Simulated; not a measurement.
Method: DFT PBE, scalar-relativistic, plane waves, PAW. Settings: cutoff 420 eV, Γ-centred meshes spaced at most about 0.3 Å⁻¹, and about 0.25 Å⁻¹ or finer for metals (2π included), Gaussian smearing. No spin polarisation in the final relaxations.

These are static total energies at zero pressure. All come from trial cells, and lower structures may exist.

Question: Order these relaxed structures of Al₃Ni₂Pt by energy, lowest first, with the energy over the lowest of them.
A.

```cif
data_structure
_symmetry_space_group_name_H-M 'P-62m'
_symmetry_Int_Tables_number 189
_cell_length_a 4.8943
_cell_length_b 4.8943
_cell_length_c 3.8924
_cell_angle_alpha 90.000
_cell_angle_beta 90.000
_cell_angle_gamma 120.000
_cell_volume 80.75
loop_
_atom_site_label
_atom_site_type_symbol
_atom_site_symmetry_multiplicity
_atom_site_Wyckoff_symbol
_atom_site_fract_x
_atom_site_fract_y
_atom_site_fract_z
_atom_site_occupancy
Al1 Al 3 f 0.65524 0.00000 0.00000 1
Ni1 Ni 2 d 0.33333 0.66667 0.50000 1
Pt1 Pt 1 b 0.00000 0.00000 0.50000 1
```

B.

```cif
data_structure
_symmetry_space_group_name_H-M 'P3m1'
_symmetry_Int_Tables_number 156
_cell_length_a 5.1735
_cell_length_b 5.1735
_cell_length_c 5.8427
_cell_angle_alpha 90.000
_cell_angle_beta 90.000
_cell_angle_gamma 120.000
_cell_volume 135.43
loop_
_atom_site_label
_atom_site_type_symbol
_atom_site_symmetry_multiplicity
_atom_site_Wyckoff_symbol
_atom_site_fract_x
_atom_site_fract_y
_atom_site_fract_z
_atom_site_occupancy
Al1 Al 3 d 0.50239 0.49761 0.21193 1
Ni1 Ni 1 b 0.33333 0.66667 0.51643 1
Ni2 Ni 1 b 0.33333 0.66667 0.90975 1
Pt1 Pt 1 a 0.00000 0.00000 0.33083 1
```

C.

```cif
data_structure
_symmetry_space_group_name_H-M 'P1'
_symmetry_Int_Tables_number 1
_cell_length_a 4.3752
_cell_length_b 5.1413
_cell_length_c 7.4132
_cell_angle_alpha 91.619
_cell_angle_beta 99.525
_cell_angle_gamma 94.147
_cell_volume 163.89
loop_
_atom_site_label
_atom_site_type_symbol
_atom_site_symmetry_multiplicity
_atom_site_Wyckoff_symbol
_atom_site_fract_x
_atom_site_fract_y
_atom_site_fract_z
_atom_site_occupancy
Al1 Al 1 a 0.49411 0.94311 0.13874 1
Al2 Al 1 a 0.85337 0.33513 0.68048 1
Al3 Al 1 a 0.58229 0.45754 0.05791 1
Al4 Al 1 a 0.05965 0.82951 0.56779 1
Al5 Al 1 a 0.03952 0.26824 0.34172 1
Al6 Al 1 a 0.60400 0.80180 0.77794 1
Ni1 Ni 1 a 0.52556 0.03010 0.46825 1
Ni2 Ni 1 a 0.36803 0.22615 0.76331 1
Ni3 Ni 1 a 0.02230 0.76779 0.24023 1
Ni4 Ni 1 a 0.13045 0.65935 0.89650 1
Pt1 Pt 1 a 0.56197 0.53747 0.40159 1
Pt2 Pt 1 a 0.97310 0.14380 0.99888 1
```

Answer: A (0 meV/atom), C (11 meV/atom), B (927 meV/atom). Forms: A P-62m; C P1; B P3m1. Counting all near atoms (those within 1.25 times the shortest distance at each site; a plus sign parts nearer from farther groups; a slash parts the counts of unlike sites): A has Al 12, Ni 6+6, Pt 12; C has Al 9/11/13, Ni 8/11, Pt 12; B has Al 8, Ni 4, Pt 6+3.

For metals, differences of a few meV/atom aren't resolved. These runs have no spin–orbit coupling, which can matter for Pt. Trial moments died out on the coarse mesh in P-62m, P1 and P3m1; another magnetic start might hold. Cells relaxed within their symmetry can be saddle points. The P1 cell of Al3Ni2Pt came from shaking the P3m1 one. Some candidate types were left out of the draw beforehand, so a known form may be missing.

Wall times, where recorded: PBE single point (4 runs, 6 to 12 atoms), 3.9 to 21 s each; PBE cell relaxation (2 runs, 6 atoms), 24 to 31 s each. They ran on 4 threads of AMD EPYC 9R45 (Zen 5) or Intel Xeon Gold 6455B (Sapphire Rapids). Launch command: `dft run input.yaml --threads 4 --pin off --max-ram 8192MiB --backend cpu --events-out ev --progress --plain --runs-dir out`. The times give a sense of scale, and aren't a controlled comparison. The hosts were shared with other jobs. The program was a development build.
